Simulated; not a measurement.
MgO (rock salt, Fm-3m) at seven volumes, DFT-LDA with PAW potentials, scaled uniformly. One row is withheld.

```csv
V (Å³/atom),P (GPa),gap on the k-mesh (eV)
8.193,19.71,6.05
8.463,?,?
8.733,5.57,5.35
9.003,-0.01,5.03
9.273,-4.79,4.73
9.543,-8.89,4.46
9.813,-12.41,4.20
```

### Question
Fit the shown pressures and predict the withheld one.

### Answer
P = (3/2)B₀(x^(7/2) − x^(5/2))[1 + (3/4)(B′ − 4)(x − 1)] with x = (V₀/V)^(2/3). Least squares on the six rows gives V₀ = 9.003 Å³/atom, B₀ = 172 GPa, B′ = 4.14. At V = 8.463, x = 1.0421 and P = 12.09 GPa. The run itself gave 12.09 GPa.

### Question
Do the same for the gap.

### Answer
A parabola in y = ln(V/V₀) gives E_g = 5.03 + (-10.2)y + (7)y² eV; at y = -0.0619 that is 5.69 eV. The run gave 5.68 eV.

The cell was relaxed with LDA under the symmetry of its start; phonons on a q-mesh show no instability.

Potentials: the earlier of the program's two PAW sets. The files were generated under PBE; for other functionals the program regenerates the frozen cores, and for LDA and PBEsol the local potential too.
